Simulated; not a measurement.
input.yaml:

```yaml
crystal:
  lattice:
    - [0.0, 3.1645886058, 3.1645886058]
    - [3.1645886058, 0.0, 3.1645886058]
    - [3.1645886058, 3.1645886058, 0.0]
  atoms:
    - { symbol: Ra, position: [0.0, 0.0, 0.0] }
    - { symbol: F, position: [0.25, 0.25, 0.25] }
    - { symbol: F, position: [0.75, 0.75, 0.75] }
basis:
  ecutwfc: 600
  ecutrho_ratio: 5
kpoints:
  mp_grid: { grid: [6, 6, 6] }
hamiltonian:
  xc: pbesol
scf:
  occupations: { method: gaussian, width: 0.05 }
output:
  forces: true
  stress: true
  eigenvalues: true
```

Launched as:
```sh
dft run input.yaml --threads 8 --pin off --max-ram 12288MiB --backend cpu --events-out ev --progress --plain --runs-dir out
```

The start was a prototype's sites filled with these elements; the Crystallography Open Database holds the compound in this structure.

Question: Predict the main results.

Answer: Pressure 0.0 GPa, gap on the mesh 6.03 eV (PBEsol, scalar-relativistic).

The output:

```
Pseudopotentials: kind: paw
Pseudopotential: Ra, paw, valence charge 20, recommended cutoff 540 eV (normal), Ra.paw
Pseudopotential: F, paw, valence charge 7, recommended cutoff 420 eV (normal), F.paw
Crystal: 3 atoms, lattice volume = 63.384 Å³
Basis set: ecut = 600 eV, 2085 PW (Γ), exchange–correlation on 80×80×80 points (8 copies of the dense FFT grid, shifted against one another)
Bands: 21, of which v1, the nominal top of the filled ones, is band 17 counted from 1 (16 counted from 0)
Symmetry: 48 space group operations
Space group: Fm-3m (ITA 225), of the structure as read, at distance tolerance 4.0e-5 Å
k-points: 16 of 216
Initial density: superposition of atomic densities (chi_scale 0.1, normalization cell, long waves kept (reshape's long-wave potential 0.00 eV rms))
Initial wavefunctions: pseudopotential atomic-orbital guess
Functional: x = pbesol(κ = 0.804, μ = 0.12346), c = pbesol(β = 0.046)
```

SCF trace (energy estimate counted from the last row):
| iteration | ΔE (eV) | density residual (eV) |
| --- | --- | --- |
| 1 | -8.351 | 3.24e1 |
| 2 | -4.855 | 1.54e1 |
| 3 | -0.066 | 5.36e-1 |
| 4 | -0.022 | 1.13e-1 |
| 5 | 1.3e-03 | 1.06e-3 |
| 6 | 1.0e-04 | 3.97e-5 |
| 7 | 1.0e-06 | 2.84e-6 |
| 8 | 0.000 | 4.82e-7 |
| 9 | 0.000 | 1.04e-8 |

```
SCF 1 converged in 9 iterations: F = -16792.045877 eV  dr2 = 1.04e-8
SCF converged after 9 iterations
Free energy (F): -16792.045877 eV
E sigma→0 (E₀):  -16792.045877 eV
Fermi energy:    7.859071 eV
--- Forces (eV/Å), atoms counted from 1 ---
  atom   1  Ra     0.00000000     0.00000000     0.00000000
  atom   2  F      0.00000000     0.00000000     0.00000000
  atom   3  F      0.00000000     0.00000000     0.00000000
--- Stress (GPa, compression-positive) ---
        0.028830       0.000000       0.000000
        0.000000       0.028830       0.000000
        0.000000       0.000000       0.028830
  P = ⅓ Tr σ = 0.0288 GPa (0.288 kbar)
```

It ran for 0.7 s on 8 threads of Arm Neoverse V1, on a shared host, peak memory 0.51 GiB.

Semilocal functionals underestimate band gaps, commonly by a third or more. These numbers lack spin–orbit coupling.
